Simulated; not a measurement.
Values for one crystal, relaxed and computed with an electronic-structure code at the LDA level (PAW); other levels are named.

- Volume per atom: 17.27 Å³
- Band gap: 4.06 eV (indirect)
- Valence-band maximum: at S (k = 0.000, 0.500, 0.500)
- Electron effective mass: 4.6, 6.0, 15 mₑ (principal values)
- Formation energy from the elements (no fitted shifts): -2.92 eV/atom
- Smallest direct gap on the standard path: 4.11 eV
- Pressure derivative B′: 5.0

Q: Which of these materials gives this?
A) B2O3, P3_121 (B on 6c, O on 6c, O on 3a)
B) Cs2Ni3Se4, Fmmm (Cs on 8i, Ni on 8e, Ni on 4a, Se on 16m)
C) CsTiAlO4, Imm2 (Pearson symbol oI28)
D) CsCdBr3, P6_3/mmc (Cs on 2d, Cd on 2a, Br on 6h)

A: C, CsTiAlO4, Imm2 (Pearson symbol oI28)

The first step of the workflow began from a Materials Project structure, measured or hypothetical; the Crystallography Open Database copy checked does not list it. Its standing as an ambient phase is unchecked. The LDA relaxation kept the symmetry of its start; whether a distortion lowers the energy is not shown. The run is not spin-polarised. The references are the lowest solids computed at this level, not always the standard phases (solids in place of the gases). Spin–orbit coupling is left out wherever it is not named.

Potentials: the later of the program's two PAW sets.
